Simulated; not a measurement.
The following input was run with an electronic-structure code.

```yaml
crystal:
  lattice:
    - [6.064929, 0.406249, -0.44464]
    - [0.370339, 6.046494, -0.327075]
    - [-0.451345, -0.36574, 6.29928]
  atoms:
    - { symbol: Al, position: [0.3422730269, 0.8683736639, 0.3579303356] }
    - { symbol: Al, position: [0.5471002234, 0.0043073365, 0.0531500986] }
    - { symbol: Al, position: [0.7494346979, 0.2451705239, 0.7158011961] }
    - { symbol: Al, position: [0.4817391287, 0.4873686858, 0.0224460686] }
    - { symbol: Al, position: [0.1086282476, 0.9754150162, 0.9667419439] }
    - { symbol: Al, position: [0.7793290599, 0.6825022731, 0.8151370527] }
    - { symbol: Al, position: [0.8808466928, 0.2364203828, 0.2758408643] }
    - { symbol: Al, position: [0.3575657894, 0.342115552, 0.3698440913] }
    - { symbol: Al, position: [0.9770428432, 0.8790900751, 0.5560145451] }
    - { symbol: Cu, position: [0.3704887044, 0.728390817, 0.7154903694] }
    - { symbol: Cu, position: [0.344774996, 0.1659535959, 0.7192146354] }
    - { symbol: Cu, position: [0.0750446525, 0.3991220338, 0.0081652967] }
    - { symbol: Cu, position: [0.0557199722, 0.4625902282, 0.6015682262] }
    - { symbol: Cu, position: [0.9108935534, 0.7805383912, 0.1870269083] }
    - { symbol: Cu, position: [0.672267386, 0.5919093042, 0.4163966229] }
basis:
  ecutwfc: 420
kpoints:
  mp_grid: { grid: [6, 6, 6] }
hamiltonian:
  xc: pbe
scf:
  occupations: { method: gaussian, width: 0.1 }
  n_extra_bands: 8
output:
  forces: true
  stress: true
  eigenvalues: true
  populations: true
  dos:
    method: { smearing: { sigma: 0.1, scheme: gaussian } }
    projected: true
    de: 0.02
  write_density: true
  write_potential: true
  elf: true
  volumetric_format: npy
```

Command:
```bash
dft run input.yaml --threads 2 --pin off --max-ram 5120MiB --backend cpu --events-out ev --progress --plain --runs-dir out
```

These are results of DFT PBE, scalar-relativistic, plane waves, PAW, not measurements.

From the run's log, abridged (iterations and final results):

```
SCF iter   1: F=—  HF=-44588.974937 eV  |F-HF|=—  |Δ(HF+E_count)|=         —  Δρ=2.44e-3  dr2=1.79e-2  ethr=1.77e-3  ⟨swp⟩=6.1  Hψ=36153  notcnv=0
SCF iter   2: F=—  HF=-44588.975164 eV  |F-HF|=—  |Δ(HF+E_count)|=   2.27e-4  Δρ=1.24e-3  dr2=6.20e-3  ethr=1.27e-5  ⟨swp⟩=2.0  Hψ=14894  notcnv=0
SCF iter   3: F=—  HF=-44588.974777 eV  |F-HF|=—  |Δ(HF+E_count)|=   3.87e-4  Δρ=1.17e-3  dr2=3.00e-3  ethr=4.40e-6  ⟨swp⟩=2.0  Hψ=13031  notcnv=0
SCF iter   4: F=—  HF=-44588.974238 eV  |F-HF|=—  |Δ(HF+E_count)|=   5.39e-4  Δρ=1.74e-4  dr2=1.23e-4  ethr=2.13e-6  ⟨swp⟩=2.0  Hψ=12627  notcnv=0
SCF iter   5: F=—  HF=-44588.974224 eV  |F-HF|=—  |Δ(HF+E_count)|=   1.39e-5  Δρ=1.09e-4  dr2=2.96e-5  ethr=8.70e-8  ⟨swp⟩=2.0  Hψ=13468  notcnv=0
SCF iter   6: F=—  HF=-44588.974139 eV  |F-HF|=—  |Δ(HF+E_count)|=   8.45e-5  Δρ=1.03e-4  dr2=1.41e-5  ethr=2.10e-8  ⟨swp⟩=2.0  Hψ=13565  notcnv=0
SCF iter   7: F=—  HF=-44588.974137 eV  |F-HF|=—  |Δ(HF+E_count)|=   2.34e-6  Δρ=1.58e-5  dr2=7.55e-7  ethr=1.00e-8  ⟨swp⟩=2.0  Hψ=15174  notcnv=0
SCF iter   8: F=—  HF=-44588.974137 eV  |F-HF|=—  |Δ(HF+E_count)|=   1.09e-7  Δρ=1.29e-5  dr2=3.12e-7  ethr=5.36e-10  ⟨swp⟩=2.0  Hψ=13251  notcnv=0
SCF iter   9: F=—  HF=-44588.974137 eV  |F-HF|=—  |Δ(HF+E_count)|=   3.25e-8  Δρ=8.88e-6  dr2=1.36e-7  ethr=2.21e-10  ⟨swp⟩=2.0  Hψ=15846  notcnv=0
SCF iter  10: F=-44588.974137 eV  HF=-44588.974137 eV  |F-HF|=2.17e-9  |Δ(HF+E_count)|=   2.56e-8  Δρ=1.31e-6  dr2=7.72e-9  ethr=7.09e-11  ⟨swp⟩=11.0  Hψ=57847  notcnv=0
SCF 1 converged in 10 iterations: F = -44588.974137 eV  dr2 = 7.72e-9
SCF converged after 10 iterations
Free energy (F): -44588.974137 eV
Harris-Foulkes:  -44588.974137 eV  (|F-HF|=2.17e-9)
Internal energy: -44588.953382 eV  (E = F + TS)
E sigma→0 (E₀):  -44588.963759 eV
Entropy (-TS):   -0.020755 eV (-1.384 meV/atom)
Fermi energy:    10.293388 eV
--- Per-component energies (eV) ---
  E_band       = -2817.171567
  E_kinetic    = 2002.623644
  E_local      = -36787.397199  (includes V_loc(G=0)·N_el)
  E_nonlocal   = 2415.263601
  E_hartree    = 16614.110345
  E_xc         = -895.695131
  E_vxc        = -955.009388  (∫ρ·V_xc dr)
  E_paw        = -14170.648513  (= ΣΔE_a)
  E_vpaw       = -2720.877329  (= ΣTr[D̂ρ^β])
  E_aug_tail   = 0.001646  (compensation charges beyond the density's cutoff)
  E_ewald      = -13767.211776
  E_smearing   = -0.020755  (= −TS)
--- Forces (eV/Å), atoms counted from 1 ---
  atom   1  Al    -0.11528157     0.06214716    -0.03457302
  atom   2  Al     0.07537988    -0.09176961    -0.03791320
  atom   3  Al    -0.04863292    -0.04030621     0.01857628
  atom   4  Al     0.02389503     0.03965338    -0.03643148
  atom   5  Al    -0.02528831     0.01316723     0.04399568
  atom   6  Al    -0.07091463     0.02015138     0.14343789
  atom   7  Al     0.06129793    -0.19888250    -0.01781163
  atom   8  Al    -0.06665788     0.10273430     0.06810061
  atom   9  Al     0.05305547     0.18662713    -0.08788760
  atom  10  Cu    -0.00556695    -0.07119984    -0.05418167
  atom  11  Cu     0.09753246    -0.10426650    -0.06226304
  atom  12  Cu     0.04616221    -0.07721458     0.00742646
  atom  13  Cu    -0.01269200     0.05888547     0.06978923
  atom  14  Cu     0.07082308     0.13959785    -0.02648778
  atom  15  Cu    -0.08311156    -0.03933133     0.00622890
--- Stress (GPa, compression-positive) ---
        0.285943      -1.111019      -1.124703
       -1.111018      -0.841751      -0.040075
       -1.124702      -0.040075       1.125789
  P = ⅓ Tr σ = 0.1900 GPa (1.900 kbar)
--- Band table (eV; the first three rows and the last of 112) ---
  k-point 0: bands = ["-103.2224", "-103.1520", "-103.1428", "-102.9827", "-102.9291", "-102.8905", "-60.6277", "-60.6230", "-60.6035", "-60.5957", "-60.5163", "-60.4943", "-60.4774", "-60.4326", "-60.4307", "-60.4191", "-60.3744", "-60.3435", "-60.2910", "-60.2866", "-60.2768", "-60.2658", "-60.2166", "-60.1980", "-0.2041", "2.9718", "3.3255", "3.4080", "3.7271", "4.1089", "4.5847", "5.1418", "5.3176", "5.4352", "5.5404", "5.7782", "5.8524", "5.9505", "6.0179", "6.0274", "6.1656", "6.2764", "6.3601", "6.4170", "6.4618", "6.4988", "6.6053", "6.6266", "6.7589", "6.7634", "6.8610", "6.8902", "6.9566", "6.9859", "7.0619", "7.1226", "7.1836", "7.2381", "7.3445", "7.4336", "7.5068", "7.6256", "7. ...
  k-point 1: bands = ["-103.2224", "-103.1520", "-103.1428", "-102.9827", "-102.9291", "-102.8905", "-60.6277", "-60.6230", "-60.6035", "-60.5957", "-60.5163", "-60.4943", "-60.4774", "-60.4326", "-60.4307", "-60.4191", "-60.3744", "-60.3435", "-60.2910", "-60.2866", "-60.2767", "-60.2658", "-60.2166", "-60.1980", "-0.0984", "2.3230", "3.3272", "3.5950", "3.8550", "4.4497", "4.7927", "4.9344", "5.2760", "5.3965", "5.5894", "5.6939", "5.8062", "5.9587", "6.0276", "6.1016", "6.1953", "6.2726", "6.3548", "6.4022", "6.4415", "6.5023", "6.5954", "6.6082", "6.7461", "6.7513", "6.8010", "6.8673", "6.9482", "6.9911", "7.0674", "7.1086", "7.1915", "7.2176", "7.3303", "7.4031", "7.4976", "7.5660", "7. ...
  k-point 2: bands = ["-103.2224", "-103.1520", "-103.1428", "-102.9827", "-102.9291", "-102.8905", "-60.6277", "-60.6230", "-60.6035", "-60.5957", "-60.5163", "-60.4943", "-60.4774", "-60.4326", "-60.4307", "-60.4191", "-60.3743", "-60.3435", "-60.2909", "-60.2866", "-60.2767", "-60.2658", "-60.2166", "-60.1980", "0.2143", "1.4733", "3.4814", "3.8571", "4.0962", "4.3372", "4.6023", "5.0236", "5.2910", "5.3808", "5.5874", "5.6710", "5.8156", "5.9839", "6.0565", "6.1236", "6.2128", "6.3050", "6.3246", "6.3827", "6.4239", "6.5160", "6.5740", "6.6351", "6.7027", "6.7366", "6.8059", "6.8320", "6.9473", "6.9717", "7.0301", "7.1191", "7.1620", "7.1812", "7.2809", "7.3503", "7.4440", "7.5405", "7.5 ...
  k-point 111: bands = ["-103.2224", "-103.1520", "-103.1429", "-102.9827", "-102.9291", "-102.8905", "-60.6277", "-60.6230", "-60.6035", "-60.5957", "-60.5163", "-60.4943", "-60.4774", "-60.4326", "-60.4305", "-60.4192", "-60.3743", "-60.3436", "-60.2909", "-60.2866", "-60.2768", "-60.2658", "-60.2165", "-60.1980", "1.9165", "2.0028", "2.4707", "2.6093", "2.8471", "3.2470", "3.4280", "3.7472", "5.6261", "5.8306", "6.0003", "6.0319", "6.0958", "6.1337", "6.1949", "6.2305", "6.2516", "6.3304", "6.3679", "6.3816", "6.4319", "6.4649", "6.5479", "6.5623", "6.6228", "6.7247", "6.7881", "6.7936", "6.8218", "6.9922", "7.0348", "7.0875", "7.1308", "7.2047", "7.2503", "7.2771", "7.3356", "7.3864", "8 ...
--- Löwdin populations: 15 sites ---
  site symbol q [e]
     0     Al      3.2609
     1     Al      3.2008
     2     Al      3.1898
     3     Al      3.2568
     4     Al      3.1985
     5     Al      3.4647
     6     Al      3.2643
     7     Al      3.3156
     8     Al      3.4601
     9     Cu     18.3572
    10     Cu     18.4047
    11     Cu     18.4092
    12     Cu     18.4547
    13     Cu     18.3992
    14     Cu     18.3803
  spilling = 0.006973 (of n_electrons = 141.000000)
```

The calculation finished and met its thresholds.

Time: 3.4 min on 2 threads of Arm Neoverse V1, with other jobs on the host, peak memory 1.5 GiB.